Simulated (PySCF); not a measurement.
A molecule has these computed properties:

```
Property                                                                                        Result
------------------------------------------------------------------------------------------  ----------
highest occupied level (PBE/def2-TZVP, PySCF; gas phase, geometry PBE-D3(BJ)/def2-SVP)        -8.33 eV
dipole moment (HF/def2-TZVP, PySCF; gas phase, geometry PBE-D3(BJ)/def2-SVP)                    0.68 D
dipole moment (PBE/def2-TZVP, PySCF; gas phase, geometry PBE-D3(BJ)/def2-SVP)                   0.77 D
mean static polarisability (PBE/def2-TZVP, PySCF; gas phase, geometry PBE-D3(BJ)/def2-SVP)  65.6 bohr³
orbital gap (HF/def2-TZVP, PySCF; gas phase, geometry PBE-D3(BJ)/def2-SVP)                    11.70 eV
orbital gap (PBE/def2-TZVP, PySCF; gas phase, geometry PBE-D3(BJ)/def2-SVP)                    2.51 eV
mean static polarisability (HF/def2-TZVP, PySCF; gas phase, geometry PBE-D3(BJ)/def2-SVP)   62.0 bohr³
highest occupied level (HF/def2-TZVP, PySCF; gas phase, geometry PBE-D3(BJ)/def2-SVP)        -13.02 eV
```

Problem. Which substance is it?
A) C3H7BO3 (SMILES OB1OCC[C@H]1O)
B) C2H9NOSi (SMILES CN(C)[SiH2]O)
C) H2FO2STa (SMILES [OH][Ta]([OH])([F])=[S])
D) Cl2CrO2 (SMILES [O]=[Cr](=[O])([Cl])[Cl])

Solution. D, Cl2CrO2 (SMILES [O]=[Cr](=[O])([Cl])[Cl]). The others differ: H2FO2STa (SMILES [OH][Ta]([OH])([F])=[S]) has orbital gap 4.29 eV (PBE/def2-TZVP, PySCF; gas phase, geometry PBE0-D3(BJ)/def2-SVP) and highest occupied level -6.50 eV (PBE/def2-TZVP, PySCF; gas phase, geometry PBE0-D3(BJ)/def2-SVP); C3H7BO3 (SMILES OB1OCC[C@H]1O) has orbital gap 5.67 eV (PBE/def2-TZVP, PySCF; gas phase, geometry B3LYP-D3(BJ)/def2-SVP) and highest occupied level -5.83 eV (PBE/def2-TZVP, PySCF; gas phase, geometry B3LYP-D3(BJ)/def2-SVP); C2H9NOSi (SMILES CN(C)[SiH2]O) has orbital gap 4.96 eV (PBE/def2-TZVP, PySCF; gas phase, geometry r2SCAN-D4/def2-SVP) and highest occupied level -5.18 eV (PBE/def2-TZVP, PySCF; gas phase, geometry r2SCAN-D4/def2-SVP).
